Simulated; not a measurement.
A geometry of NiCl₂ away from equilibrium: step 3 of the relaxation of a generated cell, NiCl2 built in the AFLOW prototype A2B_oC12_36_2a_a (C24, as in HgBr2). All values below come from PBEsol (plane waves to 420 eV, PAW, scalar-relativistic). Γ-centred k-mesh 7×7×3 on the run's cell (coarser than for final values), Fermi–Dirac smearing 0.05 eV. The plane waves were selected for a different cell earlier on the path.

```
NiCl2
1.0
    1.93652    -2.88021     0.00000
    1.93652     2.88021     0.00000
    0.00000     0.00000    10.43925
Cl Ni
4 2
Direct
  0.67800   0.32200   0.47491
  0.32200   0.67800   0.97491
  0.93580   0.06420   0.67054
  0.06420   0.93580   0.17054
  0.62542   0.37458   0.85455
  0.37458   0.62542   0.35455
```
Spin-polarised start, with parallel moments on Ni.

What forces act on the atoms (eV/Å)?


```
atom    Fx     Fy     Fz
----  ----  -----  -----
Cl1   0.00   0.17  -2.24
Cl2   0.00  -0.17  -2.24
Cl3   0.00  -0.63   3.40
Cl4   0.00   0.63   3.40
Ni5   0.00  -0.94  -1.16
Ni6   0.00   0.94  -1.16
```

The path ends in Cmc2₁ (No. 36) at a tolerance of 0.01 Å, P6₃mc (No. 186) at 0.1 Å. Spin state reached: ferromagnetic (net 0.67 μB/atom), from parallel starting moments; other spin orders were not run from this start. No Hubbard U is applied. Without a van der Waals term the distances between weakly bound units are poorly fixed.

The run could not lose the symmetry of its start, so the end can be a saddle point.

The end of the path is a generated cell of NiCl2: the first start was made by placing the elements on the sites of a structure type, and the end was not matched to a known phase here, so it may be hypothetical.
